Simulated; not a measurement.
Values for one crystal, relaxed and computed with plane-wave PAW r²SCAN; other levels are named.

```yaml
volume_per_atom: 10.11 Å³
band_gap: 2.07 eV (indirect)
Bulk modulus (Birch–Murnaghan fit): 204 GPa
electron_effective_mass: 1.3, 1.3, 2.3 mₑ (principal values)
valence_band_maximum: at Γ
smallest_direct_gap_on_the_standard_path: 2.30 eV
conduction_band_minimum: at X (3 equivalent valleys)
```

### Question
Pick the material that matches.
(A) TiNi4GeO8, F-43m (Pearson symbol cF56)
(B) K3MnCrO8, R3m (Pearson symbol hR13)
(C) B2O3, P3_121 (B on 6c, O on 6c, O on 3a)
(D) KTaO3, cubic perovskite

### Answer
A, TiNi4GeO8, F-43m (Pearson symbol cF56)

The first step of the workflow began from a Materials Project structure, measured or hypothetical; the Crystallography Open Database copy checked does not list it. With Ti and Ge taken as one species the cell has the higher symmetry Fd-3m, so it may be an ordered model of a mixed-site phase. Whether it is the stable phase at ambient conditions was not checked. The cell was relaxed with r²SCAN under the symmetry of its start; its stability against distortions is not shown here. Magnetic state: ferromagnetic, chosen from 3 collinear starts compared on coarse meshes (ties went to the first, and starts can fall back to one state), not a proven ground state. Other orbital occupations within this spin state were not tried. No Hubbard U is applied. Point labels and valley counts follow the cell and symmetry of the run, lower than the named group. Spin–orbit coupling is left out wherever it is not named.

Potentials: the later of the program's two PAW sets.
